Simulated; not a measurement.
Input file for the program:

Input:
```yaml
crystal:
  lattice:
    - [0.0, 2.8495414993, 2.8495414993]
    - [2.8495414993, 0.0, 2.8495414993]
    - [2.8495414993, 2.8495414993, 0.0]
  atoms:
    # started spin-polarised (starting moments not shown); ended ferromagnetic
    - { symbol: Tb, position: [0.5, 0.5, 0.5] }
    - { symbol: P, position: [0.0, 0.0, 0.0] }
kpoints:
  mp_grid: { grid: [12, 12, 12] }
hamiltonian:
  xc: r2scan
  pseudopotentials: { kind: paw }
magnetization: { spin_polarized: true }
scf:
  occupations: { method: gaussian, width: 0.05 }
checkpoint: { read: metal.run }
output: { write_density: true, elf: true, volumetric_format: npy }
```

Output (shortened):

```
Pseudopotential: Tb, paw, valence charge 19
Pseudopotential: P, paw, valence charge 5
Functional definition: r2SCAN
Crystal: 2 atoms, lattice volume = 46.276 Å³
Basis set: ecut = 500 eV, 1211 PW (Γ), exchange–correlation on 120×120×120 points (64 copies of the dense FFT grid, shifted against one another)
Bands: 20, of which v1, the nominal top of the filled ones, is band 12 counted from 1 (11 counted from 0)
Symmetry: 48 space group operations
Space group: Fm-3m (ITA 225), of the structure as read, at distance tolerance 3.6e-5 Å
k-points: 72 of 1728
Stability of the state it starts from, as read at its close in the collinear treatment (another_mixer)
Starting moments: set on 2 of 2 sites; this step starts from the density that it was given
iter 1 solved again at ethr=2.94e-8 eV; its pass at ethr=3.10e-3 eV (dr2=7.05e-6 eV) is discarded
SCF iter   1: F=—  HF=-10719.774295 eV  |F-HF|=—  |Δ(HF+E_count)|=         —  Δρ=3.92e-7 (↑2.35e-7 ↓3.92e-7)  dr2=1.58e-10  dr2_τ=6.57e-12  dr2_m=1.72e-11  M=5.996 μB ∫|m|=6.133 μB  β_m=1.20  ethr=2.94e-8  ⟨swp⟩=4.9  Hψ=25154  notcnv=0
preconditioner: auto → none
SCF iter   2: F=-10719.774295 eV  HF=-10719.774295 eV  |F-HF|=4.37e-11  |Δ(HF+E_count)|=   4.23e-7  Δρ=2.36e-7 (↑2.36e-7 ↓2.22e-7)  dr2=6.53e-11  dr2_τ=7.51e-12  dr2_m=1.45e-11  M=5.996 μB ∫|m|=6.133 μB  ethr=1.00e-12  ⟨swp⟩=7.9  Hψ=12465  notcnv=0
SCF 1 converged in 2 iterations: F = -10719.774295 eV  dr2 = 6.53e-11
Crystal: 2 atoms, lattice volume = 46.276 Å³
Symmetry: 8 space group operations
k-points: 242 of 1728
iter 1 solved again at ethr=1.00e-12 eV; its pass at ethr=4.17e-6 eV (dr2=6.53e-11 eV) is discarded
SCF iter   1: F=—  HF=-10719.774295 eV  |F-HF|=—  |Δ(HF+E_count)|=         —  Δρ=2.36e-7 (↑2.36e-7 ↓2.22e-7)  dr2=6.53e-11  dr2_τ=7.51e-12  dr2_m=1.47e-11  M=5.996 μB ∫|m|=6.133 μB  ethr=1.00e-12  ⟨swp⟩=1.0  Hψ=60252  notcnv=0
preconditioner: auto → none
SCF iter   2: F=—  HF=-10719.774293 eV  |F-HF|=—  |Δ(HF+E_count)|=   1.77e-6  Δρ=7.82e-6 (↑7.68e-6 ↓7.82e-6)  dr2=7.67e-8  dr2_τ=8.55e-10  dr2_m=2.34e-9  M=5.996 μB ∫|m|=6.133 μB  ethr=4.17e-10  ⟨swp⟩=2.5  Hψ=45793  notcnv=0
SCF iter   3: F=-10719.774295 eV  HF=-10719.774295 eV  |F-HF|=7.07e-9  |Δ(HF+E_count)|=   1.73e-6  Δρ=1.99e-6 (↑1.46e-6 ↓1.99e-6)  dr2=4.42e-9  dr2_τ=1.48e-11  dr2_m=5.25e-11  M=5.996 μB ∫|m|=6.133 μB  ethr=4.17e-10  ⟨swp⟩=1.5  Hψ=21780  notcnv=0
an SCF along what the orbitals of the run's state read of its open shells (or to have them read …
Stability not checked (another_mixer)
SCF converged after 2 iterations
Magnetization: 5.9961 μB (14.9980 up, 9.0020 down)
Absolute magnetization: 6.1335 μB (∫|ρ↑−ρ↓|, with the PAW one-centre terms)
Spin contamination: 0.0278 ħ² per cell (⟨S²⟩ above its minimum at these occupations)
Per-site moments (μB) at R_I (Å): [(5.980269735403092, 1.17543586846125), (-0.06596272349264037, 1.17543586846125)]
Free energy (F): -10719.774295 eV
Harris-Foulkes:  -10719.774295 eV  (|F-HF|=4.37e-11)
Internal energy: -10719.774180 eV  (E = F + TS)
E sigma→0 (E₀):  -10719.774238 eV
Entropy (-TS):   -0.000115 eV (-0.058 meV/atom)
Fermi energy:    11.142244 eV
--- Per-component energies (eV) ---
  E_band       = -27.555375
  E_kinetic    = 425.415166
  E_local      = -2996.144505  (includes V_loc(G=0)·N_el)
  E_nonlocal   = 688.675836
  E_hartree    = 1209.092485
  E_xc         = -241.350931
  E_vxc        = -294.239917  (∫ρ·V_xc dr)
  E_paw        = -7308.431804  (= ΣΔE_a)
  E_vpaw       = -284.887691  (= ΣTr[D̂ρ^β])
  E_aug_tail   = -0.000001  (compensation charges beyond the density's cutoff)
  E_vtau       = 15.440932  (kinetic-family band-sum trace: ∫τ·v_τ [+ j·A + Jᵃ·Aᵃ] dr)
  E_ewald      = -2497.358409
  E_core_change = 0.327984  (= ΣΔE_core)
  E_smearing   = -0.000115  (= −TS)
  E_closure    = 0.000000  (closes the sum)
  Σ components = -10719.774295   (vs F -10719.774295, Δ=0.00e0)
  [band-id]    e_kinetic+e_local+e_nonlocal+2·e_hartree+e_vxc+e_vpaw+e_augmentation_tail+e_vtau = -27.555210   (vs E_band -27.555375, Δ=1.65e-4)
--- Band table (eV; the first three rows and the last of 144) ---
  k-point 0 ↑: bands = ["-36.6394", "-12.4234", "-12.4234", "-12.4234", "0.1958", "5.9844", "5.9844", "5.9844", "6.1203", "6.1203", "6.1203", "7.2995", "11.6217", "11.6217", "11.6217", "12.6708", "12.6708", "12.6708", "13.2286", "13.2286"]
  k-point 1 ↑: bands = ["-36.6386", "-12.4424", "-12.4251", "-12.4251", "0.2887", "5.9830", "5.9893", "5.9893", "6.1169", "6.1169", "6.1204", "7.3016", "10.9429", "11.1137", "11.1137", "12.8391", "12.8391", "12.9915", "13.8312", "13.8312"]
  k-point 2 ↑: bands = ["-36.6363", "-12.4938", "-12.4298", "-12.4298", "0.5535", "5.9803", "6.0035", "6.0035", "6.1079", "6.1079", "6.1208", "7.3075", "9.8084", "10.3527", "10.3527", "13.2078", "13.2078", "13.3254", "14.9981", "14.9981"]
  k-point 71 ↓: bands = ["-33.4330", "-10.4054", "-10.4054", "-10.3347", "1.5742", "8.7062", "9.0075", "9.0075", "10.8891", "12.1180", "12.1180", "12.2013", "13.0521", "13.0521", "13.2957", "14.9429", "14.9429", "16.1223", "17.4943", "17.6005"]
```

Cost: about 80 core-seconds (a rough figure) on shared cores.

The first step of the workflow began from a Materials Project structure, measured or hypothetical; the Crystallography Open Database files this formula in space group No. 225, but the cells were not matched. Whether it is the stable phase at ambient conditions was not checked. Symmetry was held in the r²SCAN relaxation; whether a distortion lowers the energy is not shown. Spin order of the final state: ferromagnetic, chosen from 3 collinear starts compared on coarse meshes (ties went to the first, and starts can fall back to one state), not a proven ground state. Caveat: open 4f shells can settle in a state that is not the lowest. One further SCF at lower symmetry, meant to let the open shell change its orbitals, reached no lower state, which is no proof of a minimum. No Hubbard U is applied. Spin–orbit coupling is left out wherever it is not named.

Potentials: the later of the program's two PAW sets.

The program is a plane-wave DFT code.
